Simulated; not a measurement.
AuBr:
```cif
data_Au8Br8
_chemical_formula_sum 'Au8 Br8'
_space_group_name_H-M_alt 'I41/amd :1'
_space_group_IT_number 141
_space_group_name_Hall 'I 4bw 2bw -1bw'
_cell_length_a 6.83370
_cell_length_b 6.83370
_cell_length_c 8.83408
_cell_angle_alpha 90.000
_cell_angle_beta 90.000
_cell_angle_gamma 90.000
loop_
_atom_site_label
_atom_site_type_symbol
_atom_site_symmetry_multiplicity
_atom_site_Wyckoff_symbol
_atom_site_fract_x
_atom_site_fract_y
_atom_site_fract_z
_atom_site_occupancy
Au1 Au 8 c 0.00000 0.25000 0.12500 1
Br1 Br 8 e 0.00000 0.00000 0.31430 1
```
(The calculation used a cell of 8 atoms; values per cell refer to that cell.)

Relaxed at zero pressure with plane-wave PAW LDA.

Q: The volume is raised by 9 % and shape and atoms relax at that volume. What pressure results, and how do the axes share the change?

A: -1.5 GPa; a 4.3 %, b 4.3 %, c 0.3 %; the energy rises by 12 meV/atom.

Q: The gap sampled on the k-mesh is 1.20 eV before. And after?

A: 1.70 eV.

Q: Give the new structure.

A: 
Space group I4₁/amd, origin choice 1 (No. 141); a = b = 7.125 Å, c = 8.857 Å, α = β = γ = 90.00°

| atom | site | symmetry | x | y | z |
|---|---|---|---|---|---|
| Au | 8c | .2/m. | 0.0000 | 0.2500 | 0.1250 |
| Br | 8e | 2mm. | 0.0000 | 0.0000 | 0.3054 |

The phase is kept; no other phase was compared at this pressure.

Space group I4_1/amd. The workflow started from an entry of the Crystallography Open Database (COD), which files this formula under 2 space groups. Its standing as an ambient phase is unchecked. The LDA relaxation kept the symmetry of its start; its stability against distortions is not shown here. Spin–orbit coupling is left out wherever it is not named.

Potentials: the later of the program's two PAW sets.
